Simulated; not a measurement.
Li2CeP2:
```
Li2CeP2
1.0
    4.15187     0.00000     0.00000
   -2.07594     3.59563     0.00000
    0.00000     0.00000     6.65645
Li Ce P
2 1 2
Direct
  0.66667   0.33333   0.37877
  0.33333   0.66667   0.62123
  0.00000   0.00000   0.00000
  0.66667   0.33333   0.76872
  0.33333   0.66667   0.23128
```

Relaxed with r²SCAN.

**Question.** Give the optical modes at the zone centre with their infrared activity from DFPT, plane-wave PAW r²SCAN.

**Answer.** Transverse frequencies, without the LO–TO term; a row sums one degenerate level.

| ω (cm⁻¹) | degeneracy | IR ((D/Å)²/amu) | activity | symmetry |
|---|---|---|---|---|
| 179 | 2 | 26.63 | IR | Eu |
| 191 | 2 | 0.00 | IR-inactive | Eg |
| 241 | 1 | 5.41 | IR | A2u |
| 271 | 1 | 0.00 | IR-inactive | A1g |
| 316 | 2 | 33.60 | IR | Eu |
| 344 | 1 | 17.81 | IR | A2u |
| 349 | 2 | 0.00 | IR-inactive | Eg |
| 364 | 1 | 0.00 | IR-inactive | A1g |

**Question.** How high does the top mode go among those that the LO–TO term moves?

**Answer.** 363 cm⁻¹ for q along x, 363 cm⁻¹ for q along y, 410 cm⁻¹ for q along z.

Space group P-3m1. The workflow started from a Materials Project entry (that database holds measured and hypothetical structures alike); the Crystallography Open Database copy checked does not list it. Its standing as an ambient phase is unchecked. The cell was relaxed with r²SCAN under the symmetry of its start; of distortions, only those at the zone centre were tested. The run is not spin-polarised. The 4f shell is in the valence. No Hubbard U is applied. Scalar-relativistic: spin–orbit coupling is off unless named, which matters more the heavier the elements.

Potentials: the later of the program's two PAW sets.
